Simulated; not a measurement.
## AgB2, a known structure type with other elements, at an estimated volume

```
B Ag
1.0
     0.00000    2.49278    2.49278
     2.49278    0.00000    2.49278
     2.49278    2.49278    0.00000
B Ag
2 1
Direct
  0.25000 0.25000 0.25000
  0.75000 0.75000 0.75000
  0.00000 0.00000 0.00000
```

The numbers come from plane-wave PAW DFT: r2SCAN, no spin polarisation, 500 eV, 12×12×12 Γ-centred k points, fermi-dirac occupations (width 0.1 eV). Nothing was relaxed.

What does the stress say?

The pressure is 19.5 GPa (compression positive), so with the atoms held at these fractions the cell would first expand.

Metal or insulator?

It is a metal, with about 0.74 states/eV a cell as the mean within 0.25 eV of the Fermi level, mostly B p (75 %).

Is it stable against the elements?

1.71 eV an atom against the elements' usual phases (free molecules for gases, crystals otherwise, with no correction for O₂ or N₂), so at this geometry it isn't bound against them. Relaxing would lower it.

Give the Bader charges.

Bader charges in e: Ag -0.42, B +0.21. In the mean B gives up most and Ag takes most, against the order of Pauling's electronegativities.

Origin: a known structure type with other elements, at an estimated volume, so it need not be a known compound. Caveats: atoms or cell far from equilibrium.

The run behind this (3 atoms in its input) took 26 s of wall time on one thread (processor not recorded). The program was a development build.
